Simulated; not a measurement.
Screening note. At an interface, oxygen moves towards the element that binds it most strongly. Formation energy per oxygen atom ranks the binary oxides, and the reference for it cancels in every difference.

The yardstick is α-quartz SiO2. Reaction per O atom: the row's oxide plus the reference's other element gives the reference oxide plus the row's element.

Computed with a plane-wave PAW program, with an older set of its potentials. ΔH_f: r²SCAN, 0 K, against the elements in the same set-up, no fitted corrections; the partner's electronegativity: pymatgen's element table.

Not checked to be the ambient phase: Ti2O3 (corundum). It was run without spin polarisation and without a Hubbard term, though Ti³⁺ has an open d shell; a magnetic state was not compared. Spin–orbit coupling is left out unless named. No other phase of the formula is at hand at the same level beside Ti2O3 (corundum). ΔH_f counts from the lowest computed solid of each element, oxygen or nitrogen as a molecular crystal: Al (Fm-3m), Ga (Cmce), O (C2/m, antiferromagnetic), Si (Fd-3m), Sn (Fd-3m), Ti (P6/mmm, the ω phase rather than the usual hcp), Zr (P6_3/mmc).

| crystal | ΔH_f (eV/atom) | atoms per O | electronegativity of the partner (Pauling) |
|---|---|---|---|
| SnO2 (rutile) | −1.839 | 1.500 | 1.96 |
| β-Ga2O3 | −2.060 | 1.667 | 1.81 |
| sapphire (α-Al2O3) | −3.283 | 1.667 | 1.61 |
| monoclinic ZrO2 | −3.715 | 1.500 | 1.33 |
| Ti2O3 (corundum) | −3.134 | 1.667 | 1.54 |
| α-quartz SiO2, reference | −2.991 | 1.500 | 1.90 |

Definitions used: energy per O = ΔH_f × atoms per O; reaction energy = reference − row (positive: the row is not reduced).

### Question
From the table, find energy per O and reaction energy for Ti2O3 (corundum).

### Answer

- energy per O: −3.134 × 1.667 = −5.224 eV
- reaction energy: (−4.487) − (−5.224) = 0.74 eV

### Question
Which order results for reaction energy (most stable first)?

### Answer
The same steps for every row:

```tsv
crystal	energy per O (eV)	reaction energy (eV)
SnO2 (rutile)	−2.759	−1.73
β-Ga2O3	−3.434	−1.05
sapphire (α-Al2O3)	−5.473	0.99
monoclinic ZrO2	−5.573	1.09
Ti2O3 (corundum)	−5.224	0.74
α-quartz SiO2, reference	−4.487	0.00
```

By reaction energy (most stable first): monoclinic ZrO2 (1.09 ± 0.065), sapphire (0.99 ± 0.071), Ti2O3 (corundum) (0.74 ± 0.071), α-quartz SiO2 (0.00 ± 0.065), β-Ga2O3 (−1.05 ± 0.071), SnO2 (−1.73 ± 0.065). The ± follows from allowances picked for this note (ΔH_f 0.04 eV/atom, 0.025 eV on the figure itself), carried to first order and added in quadrature, each row's own inputs moving alone; ≈ joins neighbours closer than their two ± added in quadrature. At the edge of that rule, so that a last digit could turn the call: sapphire and monoclinic ZrO2. On this figure 3 of 5 candidates do clearly better than the reference.

### Question
How does energy per O go with the partner's electronegativity in this set, and what is the usual reason?

### Answer
Energy per O rises with the partner's electronegativity in these rows (rank correlation 0.89 over 6 rows). The usual reason: electropositive partners give up charge most readily and bind oxygen hardest.

Not reduced by the reference's element: sapphire, monoclinic ZrO2, Ti2O3 (corundum) (the elements of such rows can in turn scavenge oxygen from α-quartz SiO2). Reduced: SnO2, β-Ga2O3.

Lower oxides of the row's element, ternary and intermetallic products and entropy are ignored and can undo a positive result. Uncorrected formation energies carry the functional's error for the molecule, which cancels in the reaction energy. Phases over 50 meV/atom above the lowest one at hand were not drawn (by r²SCAN where it compared them, else by the largest value; a layered or molecular lowest phase counts only with a dispersion term); other phases could lie lower still. Rows were sampled with a lean to familiar crystals, related or not, whatever their agreement with measurement; tables with many equal figures were not kept. Limits of the draw: ΔH_f under −0.1 eV/atom; for ΔH_f, runs without a dispersion term and no Mn. As a rule kept out of such tables: 4f compounds, open-shell compounds run without a Hubbard term (Ti2O3 is an exception here), cells found unstable in the tests at hand, cells close to a higher symmetry, and runs set to a pressure or over 12 % in volume from the crystal's fullest run.
